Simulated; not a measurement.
LiCl (rock salt, Fm-3m) under volume change, the unnamed program at the PBEsol level (PAW), scaled uniformly.

```tsv
V (Å³/atom)	E − E(relaxed) (meV/atom)	P (GPa)	gap on the k-mesh (eV)
14.778	17.0	4.05	6.71
15.265	7.1	2.48	6.68
15.753	?	?	?
16.240	0.0	0.00	6.35
16.727	?	?	?
17.214	5.7	-1.80	6.02
17.701	12.3	-2.50	5.87
```

Question: Complete the blanks.

Answer: 
- 15.753, E − E(relaxed) (meV/atom): 1.7
- 15.753, P (GPa): 1.14
- 15.753, gap on the k-mesh (eV): 6.54
- 16.727, E − E(relaxed) (meV/atom): 1.5
- 16.727, P (GPa): -0.97
- 16.727, gap on the k-mesh (eV): 6.18

Question: What does a third-order Birch–Murnaghan fit give for V₀, B₀ and B′?

Answer: V₀ = 16.24 Å³/atom, B₀ = 35.0 GPa, B′ = 4.3.

Symmetry was held in the PBEsol relaxation.

Potentials: the earlier of the program's two PAW sets. The files were generated under PBE; for other functionals the program regenerates the frozen cores, and for LDA and PBEsol the local potential too.
